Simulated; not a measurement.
Input:

ZnGa11Co4:
```
CELL_PARAMETERS angstrom
      6.17989     0.00000     0.00000
      0.00000     6.32069     0.00000
     -0.01416     0.00000     6.23697
ATOMIC_POSITIONS crystal
  Zn 0.50000 0.00000 0.00000
  Ga 0.35030 0.76423 0.66089
  Ga 0.64970 0.23577 0.33911
  Ga 0.64970 0.76423 0.33911
  Ga 0.35030 0.23577 0.66089
  Ga 0.15426 0.25439 0.14963
  Ga 0.84574 0.74561 0.85037
  Ga 0.84574 0.25439 0.85037
  Ga 0.15426 0.74561 0.14963
  Ga 0.00000 0.50000 0.50000
  Ga 0.00000 0.00000 0.50000
  Ga 0.50000 0.50000 0.00000
  Co 0.15579 0.50000 0.84320
  Co 0.84421 0.50000 0.15680
  Co 0.34145 0.00000 0.35218
  Co 0.65855 0.00000 0.64782
```

This is the r²SCAN-relaxed structure.

Task: All from the unnamed program at the r²SCAN level (PAW), unless another level is named. Predict the formation energy from the elements (no fitted shifts).

Result: -190 meV/atom.

Task: And the density of states at the Fermi level?

Result: 0.35 states/eV per atom (mean over ±0.08 eV).

Space group P2/m. The workflow started from a Materials Project entry (that database holds measured and hypothetical structures alike); the Crystallography Open Database copy checked does not list it. With Zn and Ga taken as one species the cell has the higher symmetry P4_2/mnm, so it may be an ordered model of a mixed-site phase. Its standing as an ambient phase is unchecked. The r²SCAN relaxation kept the symmetry of its start; its stability against distortions is not shown here. The run is not spin-polarised. The references are the lowest solids computed at this level, not always the standard phases. Spin–orbit coupling is left out wherever it is not named.

Potentials: the later of the program's two PAW sets.
